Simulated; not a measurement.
Input file for the program:

Input:
```yaml
crystal:
  lattice:
    - [7.2000426357, -10.8116354797, 0.0]
    - [7.2000426357, 10.8116354797, 0.0]
    - [0.0, 0.0, 3.643453924]
  atoms:
    - { symbol: Y, position: [0.079297453, 0.4163357256, 0.0] }
    - { symbol: Y, position: [0.920702547, 0.5836642744, 0.0] }
    - { symbol: Y, position: [0.4163357256, 0.079297453, 0.0] }
    - { symbol: Y, position: [0.5836642744, 0.920702547, 0.0] }
    - { symbol: Y, position: [0.6253758049, 0.3746241951, 0.0] }
    - { symbol: Y, position: [0.3746241951, 0.6253758049, 0.0] }
    - { symbol: Y, position: [0.8388077322, 0.1611922678, 0.0] }
    - { symbol: Y, position: [0.1611922678, 0.8388077322, 0.0] }
    - { symbol: Y, position: [0.0, 0.0, 0.0] }
    - { symbol: Y, position: [0.3124071103, 0.3124071103, 0.0] }
    - { symbol: Y, position: [0.6875928897, 0.6875928897, 0.0] }
    - { symbol: In, position: [0.8402212558, 0.3686387801, 0.5] }
    - { symbol: In, position: [0.1597787442, 0.6313612199, 0.5] }
    - { symbol: In, position: [0.3686387801, 0.8402212558, 0.5] }
    - { symbol: In, position: [0.6313612199, 0.1597787442, 0.5] }
    - { symbol: In, position: [0.0783841168, 0.2196278854, 0.5] }
    - { symbol: In, position: [0.9216158832, 0.7803721146, 0.5] }
    - { symbol: In, position: [0.2196278854, 0.0783841168, 0.5] }
    - { symbol: In, position: [0.7803721146, 0.9216158832, 0.5] }
    - { symbol: In, position: [0.5, 0.5, 0.5] }
    - { symbol: Ni, position: [0.2465985872, 0.4490422056, 0.5] }
    - { symbol: Ni, position: [0.7534014128, 0.5509577944, 0.5] }
    - { symbol: Ni, position: [0.4490422056, 0.2465985872, 0.5] }
    - { symbol: Ni, position: [0.5509577944, 0.7534014128, 0.5] }
kpoints:
  mp_grid: { grid: [4, 4, 11] }
hamiltonian:
  xc: r2scan
  pseudopotentials: { kind: paw }
scf:
  occupations: { method: gaussian, width: 0.1 }
relax:
  f_tol: 0.01
  max_steps: 60
  cell: { stress_tol: 0.008 }
output: { eigenvalues: true }
```

Output (shortened):

```
Pseudopotential: Y, paw, valence charge 11
Pseudopotential: In, paw, valence charge 13
Pseudopotential: Ni, paw, valence charge 18
Functional definition: r2SCAN
Crystal: 24 atoms, lattice volume = 567.244 Å³
Basis set: ecut = 500 eV, 14421 PW (Γ), exchange–correlation on 384×384×108 points (64 copies of the dense FFT grid, shifted against one another)
Bands: 186, of which v1, the nominal top of the filled ones, is band 155 counted from 1 (154 counted from 0)
Symmetry: 8 space group operations
Space group: Cmmm (ITA 65), of the structure as read, at distance tolerance 8.3e-5 Å
k-points: 42 of 176
SCF 1 converged in 12 iterations: F = -116359.466247 eV  dr2 = 1.90e-8
relax step   1: F+E_penalty+E_count = -116359.46624698 eV  Δ(F+E_penalty+E_count) = +0.000e0 eV  max|allowed force component| = 2.369e-2 eV/Å  Δτ_max = 0.0000 Å  P = +0.005 GPa  Ω = 567.244 Å³  (12 SCF iters, dr2 threshold 1.00e-7 eV, accepted)
Crystal: 24 atoms, lattice volume = 566.824 Å³
Basis set: ecut = 500 eV, 14417 PW (Γ), exchange–correlation on 384×384×108 points (64 copies of the dense FFT grid, shifted against one another)
SCF 2 converged in 10 iterations: F = -116359.466306 eV  dr2 = 2.31e-8
relax step   2: F+E_penalty+E_count = -116359.46630589 eV  Δ(F+E_penalty+E_count) = -5.891e-5 eV  max|allowed force component| = 3.009e-2 eV/Å  Δτ_max = 0.0111 Å  P = +0.009 GPa  Ω = 566.824 Å³  energy of the carried Pulay correction = +1.071e-4 eV  (10 SCF …
Crystal: 24 atoms, lattice volume = 567.081 Å³
Basis set: ecut = 500 eV, 14425 PW (Γ), exchange–correlation on 384×384×108 points (64 copies of the dense FFT grid, shifted against one another)
SCF 3 converged in 13 iterations: F = -116359.467079 eV  dr2 = 3.54e-12
relax step   3: F+E_penalty+E_count = -116359.46707924 eV  Δ(F+E_penalty+E_count) = -8.323e-4 eV  max|allowed force component| = 5.589e-3 eV/Å  Δτ_max = 0.0050 Å  P = +0.003 GPa  Ω = 567.081 Å³  energy of the carried Pulay correction = +4.146e-5 eV  (13 SCF iters, accepted)
Crystal: 24 atoms, lattice volume = 567.081 Å³
SCF 4 converged in 7 iterations: F = -116359.467018 eV  dr2 = 6.01e-12
relax step   4: F+E_penalty+E_count = -116359.46701780 eV  Δ(F+E_penalty+E_count) = +6.144e-5 eV  max|allowed force component| = 5.593e-3 eV/Å  Δτ_max = 0.0000 Å  P = +0.003 GPa  Ω = 567.081 Å³  stress off target by 5.60e-3 GPa  SCF on the basis re-selected …
SCF converged after 7 iterations
Free energy (F): -116359.467018 eV
Harris-Foulkes:  -116359.467018 eV  (|F-HF|=2.91e-11)
Internal energy: -116359.408090 eV  (E = F + TS)
E sigma→0 (E₀):  -116359.437554 eV
Entropy (-TS):   -0.058928 eV (-2.455 meV/atom)
Fermi energy:    11.881572 eV
--- Per-component energies (eV) ---
  E_band       = -2874.242154
  E_kinetic    = 6690.420130
  E_local      = -37704.617584  (includes V_loc(G=0)·N_el)
  E_nonlocal   = 6413.593724
  E_hartree    = 15497.931187
  E_xc         = -3982.941443
  E_vxc        = -3890.903545  (∫ρ·V_xc dr)
  E_paw        = -75498.582720  (= ΣΔE_a)
  E_vpaw       = -5617.038229  (= ΣTr[D̂ρ^β])
  E_aug_tail   = 0.001029  (compensation charges beyond the density's cutoff)
  E_vtau       = 238.439547  (kinetic-family band-sum trace: ∫τ·v_τ [+ j·A + Jᵃ·Aᵃ] dr)
  E_ewald      = -27781.008563
  E_core_change = 5.796150  (= ΣΔE_core)
  E_smearing   = -0.058928  (= −TS)
  E_closure    =  0.000000  (closes the sum)
  Σ components = -116359.467018   (vs F -116359.467018, Δ=0.00e0)
--- Forces (eV/Å), atoms counted from 1 ---
  atom   1  Y     -0.00035896     0.00179690     0.00000000
  atom   2  Y      0.00035896    -0.00179690     0.00000000
  atom   3  Y     -0.00035896    -0.00179690     0.00000000
  atom   4  Y      0.00035896     0.00179690     0.00000000
  atom   5  Y      0.00000000     0.00243030     0.00000000
  atom   6  Y      0.00000000    -0.00243030     0.00000000
  atom   7  Y      0.00000000    -0.00559348     0.00000000
  atom   8  Y      0.00000000     0.00559348     0.00000000
  atom   9  Y      0.00000000     0.00000000     0.00000000
  atom  10  Y      0.00079612     0.00000000     0.00000000
  atom  11  Y     -0.00079612     0.00000000     0.00000000
  atom  12  In    -0.00031727    -0.00015641     0.00000000
  atom  13  In     0.00031727     0.00015641     0.00000000
  atom  14  In    -0.00031727     0.00015641     0.00000000
  atom  15  In     0.00031727    -0.00015641     0.00000000
  atom  16  In    -0.00064398     0.00154381     0.00000000
  atom  17  In     0.00064398    -0.00154381     0.00000000
  atom  18  In    -0.00064398    -0.00154381     0.00000000
  atom  19  In     0.00064398     0.00154381     0.00000000
  atom  20  In     0.00000000     0.00000000     0.00000000
  atom  21  Ni     0.00132639    -0.00194880     0.00000000
  atom  22  Ni    -0.00132639     0.00194880     0.00000000
  atom  23  Ni     0.00132639     0.00194880     0.00000000
  atom  24  Ni    -0.00132639    -0.00194880     0.00000000
  max |Σ_I F_I| component: 7.59e-18 eV/Å
--- Stress (GPa, compression-positive) ---
       -0.000129       0.000000       0.000000
        0.000000       0.005601       0.000000
        0.000000       0.000000       0.002772
  P = ⅓ Tr σ = 0.0027 GPa (0.027 kbar)
--- Band table (eV; the first three rows and the last of 42) ---
  k-point 0: bands = ["-94.7339", "-94.7339", "-94.7339", "-94.7339", "-53.7317", "-53.7317", "-53.7317", "-53.7317", "-53.6621", "-53.6621", "-53.6621", "-53.6621", "-53.5935", "-53.5935", "-53.5935", "-53.5935", "-32.7641", "-32.7635", "-32.5486", …
  k-point 1: bands = ["-94.7339", "-94.7339", "-94.7339", "-94.7339", "-53.7318", "-53.7318", "-53.7318", "-53.7318", "-53.6621", "-53.6621", "-53.6621", "-53.6621", "-53.5935", "-53.5935", "-53.5935", "-53.5935", "-32.7626", "-32.7620", "-32.5471", …
  k-point 2: bands = ["-94.7339", "-94.7339", "-94.7339", "-94.7339", "-53.7320", "-53.7320", "-53.7320", "-53.7320", "-53.6621", "-53.6621", "-53.6621", "-53.6620", "-53.5935", "-53.5935", "-53.5935", "-53.5935", "-32.7586", "-32.7580", "-32.5429", …
  k-point 41: bands = ["-94.7338", "-94.7338", "-94.7338", "-94.7338", "-53.7328", "-53.7328", "-53.7328", "-53.7328", "-53.6620", "-53.6620", "-53.6620", "-53.6620", "-53.5935", "-53.5934", "-53.5934", "-53.5934", "-32.7456", "-32.7451", "-32.5294", …
--- Relaxed structure (3 steps of the walk, 2 accepted, 1 SCFs on fresh bases) ---
  F+E_penalty+E_count = -116359.46701780 eV   max|allowed force component| = 5.593e-3 eV/Å   (the final SCF, on the basis selected at the relaxed cell)
  cell:  # Å, volume = 567.0811 Å³
    - [7.201645447518274, -10.819705662958672, 3.050794391737663e-19]
    - [7.201645447518274, 10.819705662958672, -3.050794391737661e-19]
    - [0.0, -1.0280987385085427e-19, 3.638882264388379]
  atoms:
    - { symbol: Y, position: [0.07891538948421892, 0.4163365128871528, 0.0] }
    - { symbol: Y, position: [0.9210846105157812, 0.5836634871128473, 0.0] }
    - { symbol: Y, position: [0.4163365128871528, 0.07891538948421892, 0.0] }
    - { symbol: Y, position: [0.5836634871128473, 0.9210846105157812, 0.0] }
    - { symbol: Y, position: [0.6253955881242155, 0.3746044118757846, 0.0] }
    - { symbol: Y, position: [0.3746044118757846, 0.6253955881242155, 0.0] }
    - { symbol: Y, position: [0.838652252095905, 0.16134774790409495, 0.0] }
    - { symbol: Y, position: [0.16134774790409495, 0.838652252095905, 0.0] }
    - { symbol: Y, position: [0.0, 0.0, 0.0] }
    - { symbol: Y, position: [0.31211483519859934, 0.31211483519859934, 0.0] }
    - { symbol: Y, position: [0.6878851648014007, 0.6878851648014007, 0.0] }
    - { symbol: In, position: [0.840158701005386, 0.36861708234763857, 0.5] }
    - { symbol: In, position: [0.15984129899461397, 0.6313829176523614, 0.5] }
    - { symbol: In, position: [0.36861708234763857, 0.840158701005386, 0.5] }
    - { symbol: In, position: [0.6313829176523614, 0.15984129899461397, 0.5] }
    - { symbol: In, position: [0.07811078840986323, 0.21976129084451235, 0.5] }
    - { symbol: In, position: [0.9218892115901367, 0.7802387091554877, 0.5] }
    - { symbol: In, position: [0.21976129084451235, 0.07811078840986323, 0.5] }
    - { symbol: In, position: [0.7802387091554877, 0.9218892115901367, 0.5] }
    - { symbol: In, position: [0.49999999999999994, 0.49999999999999994, 0.5] }
    - { symbol: Ni, position: [0.24647950346495778, 0.44903684421287465, 0.5] }
    - { symbol: Ni, position: [0.7535204965350423, 0.5509631557871254, 0.5] }
    - { symbol: Ni, position: [0.44903684421287465, 0.24647950346495778, 0.5] }
    - { symbol: Ni, position: [0.5509631557871254, 0.7535204965350423, 0.5] }
```

Cost: very roughly 80 core-minutes on shared cores.

The workflow started from a Materials Project entry (that database holds measured and hypothetical structures alike); the Crystallography Open Database copy checked does not list it. Whether it is the stable phase at ambient conditions was not checked. The r²SCAN relaxation kept the symmetry of its start; its stability against distortions is not shown here. No spin polarisation was allowed. Scalar-relativistic: spin–orbit coupling is off unless named, which matters more the heavier the elements.

Potentials: the later of the program's two PAW sets.

The program is a plane-wave DFT code.
